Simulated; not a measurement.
Unnamed-code input:

Unnamed-code input:
```yaml
crystal:
  lattice:
    - [4.0260608714, 0.0, 0.0]
    - [-2.0130304357, 3.4866709918, 0.0]
    - [0.0, 0.0, 8.8522762037]
  atoms:
    - { symbol: Ga, position: [0.0, 0.5, 0.3333333333] }
    - { symbol: Ga, position: [0.5, 0.5, 0.6666666667] }
    - { symbol: Ga, position: [0.5, 0.0, 0.0] }
    - { symbol: As, position: [0.0, 0.5, 0.8333333333] }
    - { symbol: As, position: [0.5, 0.5, 0.1666666667] }
    - { symbol: As, position: [0.5, 0.0, 0.5] }
kpoints:
  mp_grid: { grid: [12, 12, 5] }
  band_path:
    path:
      - [[0.0, 0.0, 0.0], [0.5, 0.0, 0.0], [0.3333333333, 0.3333333333, 0.0], [0.0, 0.0, 0.0], [0.0, 0.0, 0.5], [0.5, 0.0, 0.5], [0.3333333333, 0.3333333333, 0.5], [0.0, 0.0, 0.5]]  # Γ-M-K-Γ-A-L-H-A
      - [[0.5, 0.0, 0.5], [0.5, 0.0, 0.0]]  # L-M
      - [[0.3333333333, 0.3333333333, 0.5], [0.3333333333, 0.3333333333, 0.0]]  # H-K
    npoints: 12
hamiltonian:
  xc: r2scan
  pseudopotentials: { kind: paw }
scf:
  n_extra_bands: 12
  convergence: { dr2_threshold: 0.0000000001 }
  occupations: { method: gaussian, width: 0.05 }
checkpoint: { write: metal.run }
output:
  forces: true
  stress: true
  eigenvalues: true
  cutoff_correction: 700 eV
  dos:
    e_range: [-15.0, 12.0]
    de: 0.05
    nscf_kmesh: { grid: [18, 18, 7] }
    projected: { site_lists: { cell: [As, Ga] } }
```

Output (shortened):

```
Pseudopotentials: kind: paw
Pseudopotential: Ga, paw, valence charge 13
Pseudopotential: As, paw, valence charge 15
Functional definition: r2SCAN
Crystal: 6 atoms, lattice volume = 124.264 Å³
Basis set: ecut = 500 eV, 3171 PW (Γ), exchange–correlation on 120×120×288 points (64 copies of the dense FFT grid, shifted against one another)
Bands: 54, of which v1, the nominal top of the filled ones, is band 42 counted from 1 (41 counted from 0)
Symmetry: 12 space group operations
Space group: P6422 (ITA 181), of the structure as read, at distance tolerance 5.0e-5 Å
k-points: 57 of 720 (time reversal used)
PAW frozen core: Ga, regenerated for the run's functional
PAW frozen core: As, regenerated for the run's functional
Initial wavefunctions: pseudopotential atomic-orbital guess
Eigensolver: davidson
Functional: x = r2scan, c = r2scan; τ floored in thin density (d = 2e-4 eV/Å³)
SCF iter   1: F=—  HF=-25965.899018 eV  |F-HF|=—  |Δ(HF+E_count)|=         —  Δρ=9.23e-3  dr2=4.80e-2  dr2_τ=1.09e-2  ethr=1.77e-3  ⟨swp⟩=5.7  Hψ=11247  notcnv=0  defer=12
all-band conjugate gradients solve this SCF's bands
preconditioner: auto → Resta (q_TF=auto, 2.556 Å⁻¹)
SCF iter   2: F=—  HF=-25965.932146 eV  |F-HF|=—  |Δ(HF+E_count)|=   3.31e-2  Δρ=3.09e-3  dr2=8.53e-3  dr2_τ=1.35e-4  ethr=5.71e-5  ⟨swp⟩=2.0  Hψ=6374  notcnv=0  defer=295
SCF iter   3: F=—  HF=-25965.932399 eV  |F-HF|=—  |Δ(HF+E_count)|=   2.53e-4  Δρ=2.20e-3  dr2=3.59e-3  dr2_τ=2.77e-5  ethr=1.02e-5  ⟨swp⟩=2.0  Hψ=3789  notcnv=0  defer=295
SCF iter   4: F=—  HF=-25965.932784 eV  |F-HF|=—  |Δ(HF+E_count)|=   3.84e-4  Δρ=3.06e-4  dr2=9.15e-5  dr2_τ=2.12e-6  ethr=4.27e-6  ⟨swp⟩=3.0  Hψ=5190  notcnv=0  defer=295
SCF iter   5: F=—  HF=-25965.932771 eV  |F-HF|=—  |Δ(HF+E_count)|=   1.29e-5  Δρ=1.70e-4  dr2=2.71e-5  dr2_τ=3.47e-7  ethr=1.09e-7  ⟨swp⟩=2.0  Hψ=5178  notcnv=0  defer=295
SCF iter   6: F=—  HF=-25965.932788 eV  |F-HF|=—  |Δ(HF+E_count)|=   1.78e-5  Δρ=4.08e-5  dr2=2.71e-6  dr2_τ=4.12e-8  ethr=3.22e-8  ⟨swp⟩=2.0  Hψ=4224  notcnv=0  defer=295
SCF iter   7: F=—  HF=-25965.932793 eV  |F-HF|=—  |Δ(HF+E_count)|=   4.27e-6  Δρ=1.44e-5  dr2=3.34e-7  dr2_τ=2.27e-9  ethr=3.22e-9  ⟨swp⟩=2.0  Hψ=3433  notcnv=0  defer=295
SCF iter   8: F=—  HF=-25965.932793 eV  |F-HF|=—  |Δ(HF+E_count)|=   3.23e-8  Δρ=1.21e-6  dr2=1.42e-9  dr2_τ=2.71e-11  ethr=3.98e-10  ⟨swp⟩=3.0  Hψ=5225  notcnv=0  defer=295
SCF iter  10: F=-25965.932793 eV  HF=-25965.932793 eV  |F-HF|=0.00e0  |Δ(HF+E_count)|=  6.55e-11  Δρ=5.00e-8  dr2=3.11e-12  dr2_τ=2.75e-14  ethr=1.00e-12  ⟨swp⟩=9.2  Hψ=12247  notcnv=0
SCF 1 converged in 10 iterations: F = -25965.932793 eV  dr2 = 3.11e-12
NSCF: frozen V_eff on 111 k-points
NSCF: frozen V_eff on 148 k-points
SCF converged after 10 iterations
Free energy (F): -25965.932793 eV
Harris-Foulkes:  -25965.932793 eV  (|F-HF|=0.00e0)
Internal energy: -25965.932710 eV  (E = F + TS)
E sigma→0 (E₀):  -25965.932751 eV
Entropy (-TS):   -0.000083 eV (-0.014 meV/atom)
Estimated correction to a cutoff of 700 eV: -0.005193 eV
Fermi energy:    9.541396 eV
--- Per-component energies (eV) ---
  E_band       = -898.332736
  E_kinetic    = 654.586780
  E_local      = -10896.155151  (includes V_loc(G=0)·N_el)
  E_nonlocal   = -729.739116
  E_hartree    = 5547.970174
  E_xc         = -409.542916
  E_vxc        = -430.883320  (∫ρ·V_xc dr)
  E_paw        = -11554.480454  (= ΣΔE_a)
  E_vpaw       = -614.341281  (= ΣTr[D̂ρ^β])
  E_aug_tail   = -0.000133  (compensation charges beyond the density's cutoff)
  E_vtau       = 22.259122  (kinetic-family band-sum trace: ∫τ·v_τ [+ j·A + Jᵃ·Aᵃ] dr)
  E_ewald      = -8572.240460
  E_core_change = -6.331433  (= ΣΔE_core)
  E_smearing   = -0.000083  (= −TS)
  E_closure    =  0.000000  (closes the sum)
  Σ components = -25965.932793   (vs F -25965.932793, Δ=0.00e0)
  [band-id]    e_kinetic+e_local+e_nonlocal+2·e_hartree+e_vxc+e_vpaw+e_augmentation_tail+e_vtau = -898.332752   (vs E_band -898.332736, Δ=-1.60e-5)
--- Forces (eV/Å), atoms counted from 1 ---
  atom   1  Ga     0.00000000     0.00000000     0.00000000
  atom   2  Ga     0.00000000     0.00000000     0.00000000
  atom   3  Ga     0.00000000     0.00000000     0.00000000
  atom   4  As     0.00000000     0.00000000     0.00000000
  atom   5  As     0.00000000     0.00000000     0.00000000
  atom   6  As     0.00000000     0.00000000     0.00000000
  max |Σ_I F_I| component: 5.32e-17 eV/Å
--- Stress (GPa, compression-positive) ---
       -0.056783       0.000000       0.000000
        0.000000      -0.056783       0.000000
        0.000000       0.000000       0.041106
  P = ⅓ Tr σ = -0.0242 GPa (-0.242 kbar)
  The stress holds the Pulay correction. Without it, at fixed plane waves, as pw.x and ABINIT print it: P = -0.0666 GPa
  The stress includes an estimate of the error left by incomplete SCF convergence (largest component 0.0000 GPa).
--- Band table (eV; the first three rows and the last of 57) ---
  k-point 0: bands = ["-26.7732", "-26.7732", "-26.7685", "-26.7590", "-26.7590", "-26.7586", "-26.7466", "-26.7466", "-26.7462", "-26.7354", "-26.7334", "-26.7334", "-26.7298", "-26.7275", "-26.7275", "-6.2214", "-6.2214", "-6.2140", "-6.2140", "-6.2030", "-6.1686", "-6.1582", "-6.1432", "-6.1432", "-6.1409", "-6.1409", "-6.1351", "-6.1311", "-6.1311", "-6.1212", "-4.2774", "-2.6679", "-2.6679", "3.5638", "3.5638", "6.4782", "8.1877", "8.1877", "8.7077", "8.7077", "8.9219", "9.2783", "9.5678", "11.4100", "11.4100", "12.9522", "12.9522", "13.5206", "13.5206", "15.3608", "15.9532", "15.9532", "16.0144", "16.4743"]
  k-point 1: bands = ["-26.7741", "-26.7720", "-26.7688", "-26.7590", "-26.7589", "-26.7586", "-26.7467", "-26.7465", "-26.7462", "-26.7353", "-26.7339", "-26.7330", "-26.7296", "-26.7281", "-26.7271", "-6.2296", "-6.2249", "-6.2157", "-6.2025", "-6.1938", "-6.1685", "-6.1573", "-6.1487", "-6.1452", "-6.1451", "-6.1396", "-6.1376", "-6.1293", "-6.1276", "-6.1215", "-4.2090", "-3.2151", "-2.0947", "2.5591", "4.7291", "6.5566", "7.6426", "8.3337", "8.6734", "8.7205", "8.7490", "8.8975", "10.3810", "11.3511", "11.4921", "12.4548", "13.1845", "13.6155", "14.1697", "14.7941", "15.4296", "15.7787", "16.3813", "16.6018"]
  k-point 2: bands = ["-26.7746", "-26.7707", "-26.7695", "-26.7590", "-26.7588", "-26.7587", "-26.7468", "-26.7464", "-26.7463", "-26.7350", "-26.7345", "-26.7328", "-26.7293", "-26.7287", "-26.7269", "-6.2380", "-6.2265", "-6.2090", "-6.2038", "-6.1725", "-6.1658", "-6.1581", "-6.1564", "-6.1508", "-6.1497", "-6.1477", "-6.1358", "-6.1254", "-6.1246", "-6.1227", "-4.0050", "-3.6699", "-1.6663", "1.9091", "5.9543", "6.7879", "7.1588", "7.1724", "8.7342", "8.7684", "8.8368", "9.0335", "11.0951", "11.3442", "11.4548", "12.1711", "13.2761", "13.8449", "14.3998", "15.0371", "15.1828", "15.6472", "15.9097", "16.0378"]
  k-point 56: bands = ["-26.7735", "-26.7727", "-26.7703", "-26.7580", "-26.7579", "-26.7575", "-26.7456", "-26.7455", "-26.7455", "-26.7353", "-26.7342", "-26.7339", "-26.7282", "-26.7273", "-26.7271", "-6.3188", "-6.2964", "-6.2392", "-6.2014", "-6.1583", "-6.1561", "-6.1540", "-6.1533", "-6.1488", "-6.1348", "-6.1341", "-6.1263", "-6.1066", "-6.1044", "-6.0988", "-1.9994", "-1.6849", "-1.5307", "1.5106", "3.0557", "3.2399", "4.8395", "5.2562", "5.6940", "5.7532", "7.0345", "8.1057", "11.5356", "11.9302", "12.8419", "13.5119", "13.8060", "14.3579", "15.0326", "15.9229", "16.2276", "16.7774", "17.8041", "18.6090"]
  band table: 54 of 54 bands, residual norms ≤ 1.0e-3 eV
```

Cost: about 2.2 core-minutes (a rough figure) on shared cores.

Space group P6_422. The start of the workflow was typed in or built on a structure type; neither database checked (COD, Materials Project) lists it. It is not the phase usual at ambient conditions (space group No. 216). The r²SCAN relaxation kept the symmetry of its start; its stability against distortions is not shown here. Spin–orbit coupling is left out wherever it is not named.

Potentials: the later of the program's two PAW sets.

The unnamed code is a plane-wave DFT program.
